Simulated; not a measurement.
Level of theory: DFT, PBE, scalar-relativistic, no spin polarisation; plane waves to 600 eV with PAW datasets, Γ-centred 10×10×8 mesh, 0.05 eV Gaussian smearing; PAW files: the program's generated set soft_2.

The calculation on XZn2, where X is one element, gave:

```json
{"Space group": "P6/mmm (No. 191)", "Conventional cell": "a = 4.714 Å, b = 4.714 Å, c = 3.947 Å, α = 90.00°, β = 90.00°, γ = 120.00°", "Volume": "25.32 Å³/atom", "Band gap": "zero (metallic)", "Density of states at the Fermi level": "1.2 states/(eV·atom)", "Bader charges": "X 1.32; Zn -0.66 e", "f electrons (orthogonalised atomic orbitals)": "X 0.54", "Formation energy from the elements (0 K, uncorrected)": "-0.30 eV/atom", "Bulk modulus (Birch–Murnaghan)": "46 GPa"}
```

Sites: X on 1a, Zn on 2d.

Q: Which element is X?
A. Ra
B. Pa
C. Fr
D. Ac

A: D. X is Ac, so the compound is AcZn2.

The structure was built from a prototype; whether the compound forms in it isn't claimed.

Spin–orbit coupling, which matters for such heavy elements, is left out.

Wall time of the runs with 3 atoms in the input, where recorded: PBE fixed-volume relaxation (7 runs), 60 to 88 s each; PBE single point, 97 s. They ran on 2 threads (processor not recorded). Each time covers all that its run computed. The program was a development build.
